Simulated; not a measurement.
According to LDA (plane waves, PAW), TaAs2 in the monoclinic phase (C2/m; Ta on 4i, As on 4i, As on 4i) relaxes to a = 9.268 Å, b = 3.349 Å, c = 7.693 Å, β = 119.7°. Its formation energy from the elements is -0.54 eV/atom, with no fitted shifts.

Electronic character: metallic (no gap).

The bulk modulus is 151 GPa.

The workflow started from a Materials Project entry (that database holds measured and hypothetical structures alike); the Crystallography Open Database copy checked does not list it. Whether it is the stable phase at ambient conditions was not checked. Symmetry was held in the LDA relaxation; its stability against distortions is not shown here. No spin polarisation was allowed. The references are the lowest solids computed at this level, not always the standard phases. Spin–orbit coupling is left out wherever it is not named.

Potentials: the later of the program's two PAW sets.
